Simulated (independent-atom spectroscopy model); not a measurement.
Model calculation of the specular X-ray reflectivity by Parratt recursion with Névot-Croce roughness and Henke factors; no beam divergence or background; θ is the grazing angle of incidence, not 2θ. Photon energy 17479.3 eV (λ = 0.7093 Å).

**Question.** A film of HfN lies on Al₂O₃ (density 3.95 g/cm³, roughness 0.5 nm). What thickness, density and surface roughness give this curve?

| θ (°) | log₁₀ R |
| --- | --- |
| 0.1 | -0.04 |
| 0.15 | -0.09 |
| 0.2 | -0.25 |
| 0.25 | -0.77 |
| 0.3 | -2.28 |
| 0.35 | -1.89 |
| 0.4 | -1.98 |
| 0.45 | -2.69 |
| 0.5 | -3.78 |
| 0.55 | -2.97 |
| 0.6 | -3.05 |
| 0.65 | -3.69 |
| 0.7 | -5.40 |
| 0.75 | -3.99 |
| 0.8 | -3.96 |
| 0.85 | -4.45 |
| 0.9 | -6.34 |
| 0.95 | -5.05 |
| 1 | -4.86 |
| 1.05 | -5.20 |
| 1.1 | -6.16 |
| 1.15 | -6.14 |
| 1.2 | -5.81 |
| 1.25 | -6.00 |
| 1.3 | -6.61 |
| 1.35 | -7.06 |
| 1.4 | -6.80 |
| 1.45 | -6.89 |
| 1.5 | -7.30 |
| 1.55 | -7.77 |
| 1.6 | -7.79 |
| 1.65 | -7.85 |
| 1.7 | -8.14 |
| 1.75 | -8.53 |
| 1.8 | -8.74 |
| 1.85 | -8.85 |

**Answer.** The curve was made with thickness 9.25 nm, density 12.43 g/cm³ and roughness 0.65 nm. In a fit the fringe spacing fixes the thickness, the fringe contrast, and the critical angle where the film's is the higher one, the density, and the decay at high angle the roughness. Three successive clear minima on this grid, from 0.9° to 1.35°, give λ/(2Δsin θ) ≈ 9.0 nm without a refraction correction.
